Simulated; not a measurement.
An input:

Input:
```yaml
crystal:
  lattice:
    - [0.0, 2.843431061, 2.843431061]
    - [2.843431061, 0.0, 2.843431061]
    - [2.843431061, 2.843431061, 0.0]
  atoms:
    - { symbol: Tl, position: [0.0, 0.0, 0.0] }
    - { symbol: F, position: [0.5, 0.5, 0.5] }
kpoints:
  mp_grid: { grid: [8, 8, 8] }
  band_path:
    path:
      - [[0.0, 0.0, 0.0], [0.5, 0.0, 0.5], [0.625, 0.25, 0.625]]  # Γ-X-U
      - [[0.375, 0.375, 0.75], [0.0, 0.0, 0.0], [0.5, 0.5, 0.5], [0.5, 0.25, 0.75], [0.5, 0.0, 0.5]]  # K-Γ-L-W-X
      - [VBM, CBM]
    npoints: 18
hamiltonian:
  xc: r2scan
  dispersion: d4
  pseudopotentials: { kind: paw }
scf:
  n_extra_bands: 8
  convergence: { dr2_threshold: 0.0000000001 }
  occupations: { method: fixed }
checkpoint: { write: static.run }
output:
  forces: true
  stress: true
  eigenvalues: true
  cutoff_correction: 700 eV
  dos:
    e_range: [-15.0, 12.0]
    de: 0.05
    nscf_kmesh: { grid: [13, 13, 13] }
    projected: { site_lists: { cell: [F, Tl] } }
```

Task: How many symmetry operations and irreducible k-points will the run report?

Result: 48 operations, 29 of 512 k-points.

Task: With a cutoff of 500 eV, how many plane waves at Γ?

Result: 1211.

It took around 10 core-seconds (rough) on shared server cores.

Space group Fm-3m (rock salt). The workflow started from an entry of the Crystallography Open Database (COD); the relaxed space group is not among those it files for this formula. COD files the formula under space group No. 28, 57, 69, 129, 139, so this cell is another polymorph or a model. Its standing as an ambient phase is unchecked. The COD entry is orthorhombic, and the cell relaxed with r²SCAN+D4 is cubic; whether a distortion lowers the energy is not shown. Scalar-relativistic: spin–orbit coupling is off unless named, which matters more the heavier the elements.

Potentials: the later of the program's two PAW sets.

The program is a plane-wave DFT code.
